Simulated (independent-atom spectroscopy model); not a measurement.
CsNb₆Te₈: ion backscattering

Material: CsNb₆Te₈, density 7.32 g/cm³ (from a DFT-relaxed cell). Calculated for a thin film: kinematic factor at the mean atomic weight, Rutherford cross section in the laboratory frame with L'Ecuyer screening, area = atoms × cross section. Energy loss, isotope splitting and nuclear resonances are left out, resolution is ideal, and atoms about as light as the ion give no peak.

Conditions: 1 MeV ⁴He ions, scattering angle 165°.

```tsv
energy (keV)	assignment	relative intensity	kinematic factor	cross section (b/sr)
844	Nb	46.8	0.8441	8.86
884	Te	100.0	0.8839	14.2
888	Cs	14.0	0.8883	15.9
```
